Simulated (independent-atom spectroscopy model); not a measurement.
# X-ray reflectivity of Ti / Al₂O₃ / InP

Simulated: specular X-ray reflectivity by Parratt recursion with Névot-Croce roughness and Henke factors; no beam divergence or background; θ is the grazing angle of incidence, not 2θ. Photon energy 8047.8 eV; layers from the top.

| layer | density (g/cm³) | thickness (nm) | roughness of its top (nm) |
| --- | --- | --- | --- |
| Ti | 4.47 | 8.61 | 0.15 |
| Al₂O₃ | 3.95 | 2.1 | 0.7 |
| InP | 4.81 | substrate | 0.49 |

(θ (°), log₁₀ R): (0.100, -0.03), (0.150, -0.04), (0.200, -0.06), (0.250, -0.11), (0.300, -0.38), (0.350, -1.14), (0.400, -1.45), (0.450, -1.64), (0.500, -1.83), (0.550, -2.06), (0.600, -2.32), (0.650, -2.58), (0.700, -2.77), (0.750, -2.85), (0.800, -2.87), (0.850, -2.90), (0.900, -2.98), (0.950, -3.10), (1.000, -3.27), (1.050, -3.45), (1.100, -3.60), (1.150, -3.67), (1.200, -3.67), (1.250, -3.67), (1.300, -3.70), (1.350, -3.77), (1.400, -3.87), (1.450, -3.99), (1.500, -4.10), (1.550, -4.17), (1.600, -4.21), (1.650, -4.22), (1.700, -4.25), (1.750, -4.30), (1.800, -4.37), (1.850, -4.45), (1.900, -4.52), (1.950, -4.57), (2.000, -4.60), (2.050, -4.63), (2.100, -4.66), (2.150, -4.71), (2.200, -4.77), (2.250, -4.83), (2.300, -4.89), (2.350, -4.93), (2.400, -4.95), (2.450, -4.98), (2.500, -5.00), (2.550, -5.05)

The reflectivity stays below one half from 0.3° on. Away from its ends the grid shows no minima deeper than 0.02 in log₁₀ R, and log₁₀ R is -5.0 at 2.55°.
